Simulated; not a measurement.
Data sheet: ReW (DFT)

ReW:
```
CELL_PARAMETERS angstrom
      2.80322     0.00000     0.00000
      0.00000     2.80322     0.00000
      0.00000     0.00000     3.87914
ATOMIC_POSITIONS crystal
  W  0.50000 0.50000 0.50000
  Re 0.00000 0.00000 0.00000
```

Space group P4/mmm (No. 123), L1₀ or tetragonal B2; conventional cell a = b = 2.8032 Å, c = 3.8791 Å, α = β = γ = 90.00°.

Method: PBEsol (plane waves, PAW). Structure relaxed to zero pressure with the same functional. Other levels are named where they apply.

### Cell and energy

| Quantity | Value |
|---|---|
| Volume per atom | 15.24 Å³ |
| Density | 20.16 g/cm³ |
| Formation energy from the elements (no fitted shifts) | 0.23 eV/atom |

### Electronic structure

| Quantity | Value |
|---|---|
| Electronic character | metallic (no gap) |
| Density of states at the Fermi level | 0.87 states/eV per atom (mean over ±0.08 eV) |
| Gap with spin–orbit coupling | none (metallic) |

### Mechanics

| Quantity | Value |
|---|---|
| Bulk modulus (Birch–Murnaghan fit) | 343 GPa |
| Pressure derivative B′ | 4.2 |
| Elastic constants (relaxed ions, GPa) | C11 = 493, C12 = 211, C13 = 321, C33 = 404, C44 = 137, C66 = 59.3 |
| Mechanical stability | stable (all eigenvalues of C positive) |
| Hill bulk and shear moduli | 344 and 89.9 GPa |
| Young's modulus | 248 GPa |
| Poisson's ratio | 0.38 |
| Debye temperature from the elastic constants | 286 K |

### Phonons

| Property | Value |
|---|---|
| Highest zone-centre frequency | 227 cm⁻¹ |
| Zone-centre stability | no imaginary mode at Γ |

A made-up cell: these elements were put on the sites of a structure type; neither database checked (COD, Materials Project) lists it. Its standing as an ambient phase is unchecked. Symmetry was held in the PBEsol relaxation. No spin polarisation was allowed. As this level gives no gap, shear constants depend on the k-mesh and smearing (Fermi–Dirac, 0.1 eV here). As this level gives no gap, phonon frequencies hold no LO–TO term and depend on the k-mesh and smearing (Fermi–Dirac, 0.1 eV here). Axis ratios of metals converge slowly with the k-mesh, so a and c are less sure than the volume. The references are the lowest solids computed at this level, not always the standard phases. Spin–orbit coupling is left out wherever it is not named.

Potentials: the earlier of the program's two PAW sets. The files were generated under PBE; for other functionals the program regenerates the frozen cores, and for LDA and PBEsol the local potential too.
